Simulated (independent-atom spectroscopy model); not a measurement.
Calculated for a thin film: kinematic factor at the mean atomic weight, Rutherford cross section in the laboratory frame with L'Ecuyer screening, area = atoms × cross section. Energy loss, isotope splitting and nuclear resonances are left out, resolution is ideal, and atoms about as light as the ion give no peak. Conditions: 2 MeV ⁴He ions, scattering angle 120°.

Q: Which composition gives this spectrum?

```
energy (keV)  relative intensity
         269               0.089
        1786               100.0
```

In this model the signal per atom, relative to the largest, is 0.00266 for the peak at 269, 1.00 for the peak at 1786.

A. LiPd₃
B. LiPd
C. Li₃Pd
D. Li₂Pd

A: A. Assignments: 269 Li, 1786 Pd. Intensity over signal per atom gives Li 0.089/0.00266 ≈ 33, Pd 100.0/1.00 ≈ 100, in the ratio 1 : 3.
